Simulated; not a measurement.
## Is this In₄O stable against decomposition?

These are results of DFT PBE, scalar-relativistic, plane waves, PAW, not measurements. All cells share a 420 eV cutoff and Γ-centred k meshes spaced at most about 0.3 Å⁻¹ (about 0.25 or finer for metals, 2π included). No spin polarisation.

The zero of energy is the elements' standard structures at the same level (O₂ as a molecule); no fitted shifts are applied.

These are static total energies at zero pressure.

The competitors are the elements and 4 reference phases of this chemical system (from databases or known types: In2O, In2O3, InO, InO2), relaxed at the same level; other known phases may be missing.

The candidate was reached from: CaGa4 type (C2/m).

```
In O
1.0
     3.18680   -3.91703    0.00000
     3.18680    3.91703    0.00000
    -0.92043    0.00000    5.22938
In O
4 1
Direct
  0.67413 0.67413 0.84333
  0.32587 0.32587 0.15667
  0.18991 0.81009 0.50000
  0.81009 0.18991 0.50000
  0.00000 0.00000 0.00000
```

The lowest competing mixture at this composition:

```tsv
phase	space group	source	share of atoms	ΔE_f (eV/atom)
In	-	element	0.6667	-0.0017
In2O3	Ia-3 (No. 206)	Materials Project	0.3333	-1.556
```

The lowest database cell of In (-0.0017) lies slightly below the reference, hence the non-zero entry.

Problem. What are the hull's energy here, the candidate's formation energy and its margin?

Solution. The hull lies at -0.520 eV/atom, the weighted sum of the last column. The candidate has -0.202 eV/atom, which is 0.32 eV/atom above it. The candidate matches no cell in the subsets of the Crystallography Open Database and the Materials Project at hand. The margin is far too high for a likely synthesis.
